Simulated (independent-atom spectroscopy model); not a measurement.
Model calculation of the refractive index n = 1 − δ + i β from Henke atomic scattering factors, independent atoms; the tables cover 30 eV to 30 keV.

The intended calculation: PrMo₆S₈, density 5.773 g/cm³, photon energy 676.8 eV.

**Question.** This was typed. What does the program do?

```yaml
formula: Pr8Mo6S
density: 5.773   # g/cm3
photon_energy: 676.8   # eV
```

**Answer.** It runs and returns δ = 1.262e-03, β = 5.478e-04. The atom counts were typed in reverse order, Pr₈Mo₆S for PrMo₆S₈. The sound input gives δ = 1.796e-03 and β = 8.028e-04.
